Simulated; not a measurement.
BiTeI:
```xyz
3
Lattice="4.3007 0.0000 0.0000 -2.1503 3.7245 0.0000 0.0000 0.0000 6.6771" Properties=species:S:1:pos:R:3 pbc="T T T"
Bi     0.0000     0.0000     6.1486
Te     2.1503     1.2415     4.4510
I      0.0000     2.4830     1.5482
```

DFT-LDA with PAW potentials gives a gap of 1.01 eV without spin–orbit coupling, maximum on the H–A line, 94 % of the way from H, minimum at A.

Q: What happens when spin–orbit coupling is switched on?

A: About 0.35 eV is left on the mesh and path.

Space group P3m1. The first step of the workflow began from a Materials Project structure, measured or hypothetical; the Crystallography Open Database files this formula in space group No. 156, but the cells were not matched. Whether it is the stable phase at ambient conditions was not checked. Symmetry was held in the LDA relaxation; its stability against distortions is not shown here. A crystal of weakly bound layers computed without a dispersion correction: the cell and the soft elastic constants depend strongly on that.

Potentials: the later of the program's two PAW sets.
